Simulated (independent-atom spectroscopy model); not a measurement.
Calculated: specular X-ray reflectivity by Parratt recursion with Névot-Croce roughness and Henke factors; no beam divergence or background; θ is the grazing angle of incidence, not 2θ. Photon energy 6930.3 eV (λ = 1.7890 Å).

Q: A film of CuO lies on Al₂O₃ (density 3.95 g/cm³, roughness 0.5 nm). What thickness, density and surface roughness give this curve?

```csv
θ (°),log₁₀ R
0.1,-0.01
0.15,-0.01
0.2,-0.01
0.25,-0.02
0.3,-0.03
0.35,-0.06
0.4,-0.24
0.45,-0.97
0.5,-1.54
0.55,-1.38
0.6,-1.64
0.65,-2.23
0.7,-2.47
0.75,-2.25
0.8,-2.30
0.85,-2.63
0.9,-3.19
0.95,-3.20
1,-2.96
1.05,-3.00
1.1,-3.31
1.15,-3.89
1.2,-3.95
1.25,-3.63
1.3,-3.60
1.35,-3.84
1.4,-4.43
1.45,-4.82
1.5,-4.32
1.55,-4.18
1.6,-4.33
1.65,-4.84
1.7,-5.87
1.75,-5.09
1.8,-4.77
1.85,-4.82
1.9,-5.19
1.95,-6.26
2,-6.04
2.05,-5.42
```

A: The curve was made with thickness 18.6 nm, density 6.06 g/cm³ and roughness 0.81 nm. In a fit the fringe spacing fixes the thickness, the fringe contrast, and the critical angle where the film's is the higher one, the density, and the decay at high angle the roughness. Three successive clear minima on this grid, from 1.45° to 1.95°, give λ/(2Δsin θ) ≈ 21 nm without a refraction correction.
